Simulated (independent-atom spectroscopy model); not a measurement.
# X-ray reflectivity of Pd / IrO₂ / Si

Model calculation of the specular X-ray reflectivity by Parratt recursion with Névot-Croce roughness and Henke factors; no beam divergence or background; θ is the grazing angle of incidence, not 2θ. Photon energy 8047.8 eV; layers from the top.

```tsv
layer	density (g/cm³)	thickness (nm)	roughness of its top (nm)
Pd	10.53	2.76	0.72
IrO₂	10.16	2.34	0.69
Si	2.33	substrate	0.78
```

(θ (°), log₁₀ R): (0.100, -0.02), (0.150, -0.03), (0.200, -0.05), (0.250, -0.15), (0.300, -0.25), (0.350, -0.36), (0.400, -0.49), (0.450, -0.64), (0.500, -0.80), (0.550, -0.98), (0.600, -1.19), (0.650, -1.41), (0.700, -1.66), (0.750, -1.94), (0.800, -2.25), (0.850, -2.59), (0.900, -2.95), (0.950, -3.26), (1.000, -3.38), (1.050, -3.35), (1.100, -3.30), (1.150, -3.28), (1.200, -3.30), (1.250, -3.35), (1.300, -3.44), (1.350, -3.55), (1.400, -3.69), (1.450, -3.87), (1.500, -4.07), (1.550, -4.31), (1.600, -4.60), (1.650, -4.94), (1.700, -5.33), (1.750, -5.68), (1.800, -5.78), (1.850, -5.67), (1.900, -5.55), (1.950, -5.50), (2.000, -5.49), (2.050, -5.52)

The reflectivity stays below one half from 0.35° on. Away from its ends the grid shows 2 minima deeper than 0.02 in log₁₀ R, and log₁₀ R is -5.5 at 2.05°.
